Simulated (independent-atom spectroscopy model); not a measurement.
Calculated for a thin film: kinematic factor at the mean atomic weight, Rutherford cross section in the laboratory frame with L'Ecuyer screening, area = atoms × cross section. Energy loss, isotope splitting and nuclear resonances are left out, resolution is ideal, and atoms about as light as the ion give no peak. Conditions: 0.1 MeV ¹H ions, scattering angle 170°.

Task: Which composition gives this spectrum?

```csv
energy (keV),relative intensity
96.1,29.8
97.6,100.0
```

In this model the signal per atom, relative to the largest, is 0.448 for the peak at 96.1, 1.00 for the peak at 97.6.

A. Er₅Ru₂
B. ErRu₂
C. Er₃Ru
D. Er₃Ru₂

Result: D. Assignments: 96.1 Ru, 97.6 Er. Intensity over signal per atom gives Ru 29.8/0.448 ≈ 67, Er 100.0/1.00 ≈ 100, in the ratio 2 : 3.
